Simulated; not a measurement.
**BaPtSb-type PaFeSi**

Method: PBEsol, scalar-relativistic; collinear spin; PAW, 420 eV, 8×8×10 k-mesh, Gaussian smearing of 0.05 eV. The datasets are the program's generated set soft_2.

```cif
data_structure
_symmetry_space_group_name_H-M 'P-6m2'
_symmetry_Int_Tables_number 187
_cell_length_a 4.1216
_cell_length_b 4.1216
_cell_length_c 3.3878
_cell_angle_alpha 90.000
_cell_angle_beta 90.000
_cell_angle_gamma 120.000
_cell_volume 49.84
loop_
_atom_site_label
_atom_site_type_symbol
_atom_site_symmetry_multiplicity
_atom_site_Wyckoff_symbol
_atom_site_fract_x
_atom_site_fract_y
_atom_site_fract_z
_atom_site_occupancy
Pa1 Pa 1 a 0.00000 0.00000 0.00000 1
Fe1 Fe 1 f 0.66667 0.33333 0.50000 1
Si1 Si 1 d 0.33333 0.66667 0.50000 1
```

This is a trial structure made by placing the elements on a prototype's sites, so it needn't be the stable form.

Magnetic state: ferromagnetic, site spin moments Pa -0.08; Fe 0.74 μB.

Q: Which orbitals carry the states at the Fermi level, and how many states are there?

A: Within 0.1 eV of it: Fe 3d 41 %, Pa 5f 28 %, Pa 6d 17 % (shares among the projected shells). The density of states at the Fermi level is about 3.4 states/eV per cell, averaged over 0.3 eV.

Density of states (tetrahedra, averaged over 0.5 eV; states/eV per cell of 3 atoms; energy in eV from the Fermi level; projections on Löwdin-orthogonalised atomic orbitals, summed over sites):

```
    E  total  Pa 5f down  Pa 5f up  Fe 3d up  Fe 3d down  Si 3p  Pa 6d up  Pa 6d down
-5.10    0.0         0.0       0.0       0.0         0.0    0.0       0.0         0.0
-4.60    1.1         0.0       0.0       0.1         0.0    0.4       0.2         0.1
-4.10    2.4         0.0       0.0       0.2         0.1    0.8       0.4         0.4
-3.60    1.2         0.0       0.0       0.2         0.1    0.4       0.2         0.2
-3.10    2.1         0.0       0.1       0.4         0.2    0.6       0.3         0.3
-2.60    3.1         0.1       0.1       0.7         0.4    0.7       0.4         0.4
-2.10    2.8         0.1       0.1       0.9         0.4    0.5       0.3         0.3
-1.60    4.3         0.1       0.2       2.0         0.8    0.3       0.3         0.3
-1.10    4.9         0.4       0.2       1.5         1.8    0.2       0.3         0.3
-0.60    5.2         0.4       0.5       1.3         1.5    0.5       0.4         0.4
-0.10    3.9         0.7       0.4       0.4         1.1    0.4       0.3         0.3
 0.40    2.5         0.7       0.5       0.2         0.5    0.2       0.2         0.2
 0.90    3.3         1.1       1.1       0.2         0.3    0.2       0.2         0.2
 1.40   11.2         3.9       4.6       0.7         0.8    0.2       0.5         0.3
 1.90   10.9         4.5       4.0       0.3         0.7    0.3       0.3         0.5
 2.40    3.2         0.9       1.1       0.1         0.2    0.2       0.3         0.3
 2.90    1.6         0.3       0.3       0.1         0.1    0.2       0.2         0.2
 3.40    1.2         0.1       0.1       0.1         0.1    0.1       0.3         0.3
 3.90    1.7         0.1       0.1       0.1         0.1    0.2       0.5         0.5
 4.40    1.5         0.1       0.1       0.0         0.1    0.2       0.5         0.5
 4.90    1.5         0.1       0.1       0.0         0.0    0.2       0.4         0.4
```

Spin–orbit coupling, which matters for such heavy elements, is left out. The run wasn't fully tested for a lower electronic state. Site moments are of spin, integrated over atomic spheres.

Timing: a run of the calculation behind this (3 atoms in its input, 3 SCF iterations) needed 26 s of wall time on 4 threads of Arm Neoverse V1, with a peak memory of 0.6 GiB. The command was `dft run input.yaml --threads 4 --pin off --max-ram 4096MiB --backend cpu --events-out ev --progress --plain --runs-dir out`. The host was shared with other jobs. The program was a development build.
